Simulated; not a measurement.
MnPt3:
```yaml
crystal:
  lattice:
    - [3.90918, 0.00000, 0.00000]
    - [0.00000, 3.90918, 0.00000]
    - [0.00000, 0.00000, 3.90918]
  atoms:
    - { symbol: Mn, position: [0.00000, 0.00000, 0.00000] }
    - { symbol: Pt, position: [0.00000, 0.50000, 0.50000] }
    - { symbol: Pt, position: [0.50000, 0.00000, 0.50000] }
    - { symbol: Pt, position: [0.50000, 0.50000, 0.00000] }
```

Relaxed with r²SCAN. The run started spin-polarised and ended ferromagnetic (4.62 μB per cell). Special points in fractions of this cell's reciprocal vectors: Γ (0.000, 0.000, 0.000); X (0.000, 0.500, 0.000); M (0.500, 0.500, 0.000); R (0.500, 0.500, 0.500).

Q: List the band energies nearest the Fermi level at these points for DFT-r²SCAN with PAW potentials.

A: In eV from the Fermi level; about four levels below and three above (degenerate sets whole), none deeper than 8.9 eV; points with the same levels are listed once.

```csv
k,below,above
Γ ↑,-0.64 -0.64 -0.58 -0.58 -0.58,0.02 0.53 0.53 0.53
X ↑,-2.00 -1.61 -0.87 -0.61,0.54 7.88 7.88
M ↑,-2.08 -2.08 -1.79 -1.61,0.42 1.47 2.02 2.02
R ↑,-0.39 -0.39 -0.39 -0.04,0.06 0.06 0.06
Γ ↓,-2.66 -2.66 -2.66 -0.97 -0.97,0.34 0.92 0.92 0.92
X ↓,-1.93 -1.93 -1.84 -0.70,0.92 1.69 1.69
M ↓,-2.43 -1.52 -1.47 -0.87,2.10 2.10 2.33 2.33
R ↓,-0.30 -0.30 -0.30 -0.23,0.41 0.41 0.41
```

Space group Pm-3m (Cu3Au type). The first step of the workflow began from a Materials Project structure, measured or hypothetical; the Crystallography Open Database files this formula in space group No. 221, but the cells were not matched. Its standing as an ambient phase is unchecked. Symmetry was held in the r²SCAN relaxation; its stability against distortions is not shown here. Magnetic state: ferromagnetic, chosen from 4 collinear starts compared on coarse meshes (ties went to the first, and starts can fall back to one state), not a proven ground state. Other orbital occupations within this spin state were not tried. Scalar-relativistic: spin–orbit coupling is off unless named, which matters more the heavier the elements.

Potentials: the later of the program's two PAW sets.
